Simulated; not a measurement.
**Alloying Ni$_{2}$Ge with Si**

Method: DFT PBEsol, scalar-relativistic, plane waves, PAW. Run with 420 eV cutoff, 10×8×6 k-mesh, Gaussian smearing of 0.10 eV, no spin polarisation.

The relaxed crystal:

```
CELL_PARAMETERS angstrom
-1.98598 3.43982 0.00000
0.00000 0.00000 5.01406
5.95794 3.43982 0.00000
ATOMIC_POSITIONS crystal
Ni 0.00000 0.25000 0.33333
Ni 0.50000 0.25000 0.83333
Ni 0.50000 0.75000 0.16667
Ni 0.00000 0.75000 0.66667
Ni 0.00000 0.00000 0.00000
Ni 0.50000 0.00000 0.50000
Ni 0.00000 0.50000 0.00000
Ni 0.50000 0.50000 0.50000
Ge 0.00000 0.75000 0.33333
Ge 0.50000 0.75000 0.83333
Ge 0.50000 0.25000 0.16667
Ge 0.00000 0.25000 0.66667
```

Si takes some of the 4 Ge sites (atoms counted from 1 in the order above); cell and atoms are relaxed within the symmetry of each ordered start. The mixing energy is per mixed site over the two end members in this structure and cell, which needn't be the stable phases, so a gain doesn't show that the mixture is stable. These are small ordered cells, not random alloys.

| x(Si) | sites with Si | ΔH_mix (meV/site) | V (Å³/atom) | excess V (%) | space group |
| --- | --- | --- | --- | --- | --- |
| 0.000 | none | 0.0 | 11.42 | 0.00 | P6_3/mmc (194) |
| 0.250 | 12 | 12.0 | 11.22 | 0.01 | Pmm2 (25) |
| 0.500 | 9 12 | 16.5 | 11.02 | -0.01 | Pmma (51) |
| 0.500 | 9 10 | 25.4 | 11.02 | 0.02 | P-6m2 (187) |
| 0.750 | 9 10 12 | 12.7 | 10.83 | 0.06 | Pmm2 (25) |
| 1.000 | all | 0.0 | 10.62 | 0.00 | P6_3/mmc (194) |

Time and hardware: 6 of the runs behind this (PBEsol cell relaxation; inputs of 12 atoms) needed 1.7 to 11 min of wall time each (median 6.4 min), on 2 threads of Intel Xeon Platinum 8488C (Sapphire Rapids). Launch command: `dft run input.yaml --threads 2 --pin off --max-ram 5120MiB --backend cpu --events-out ev --progress --plain --runs-dir out`. The hosts were shared, so the times are rough. The program was a development build.
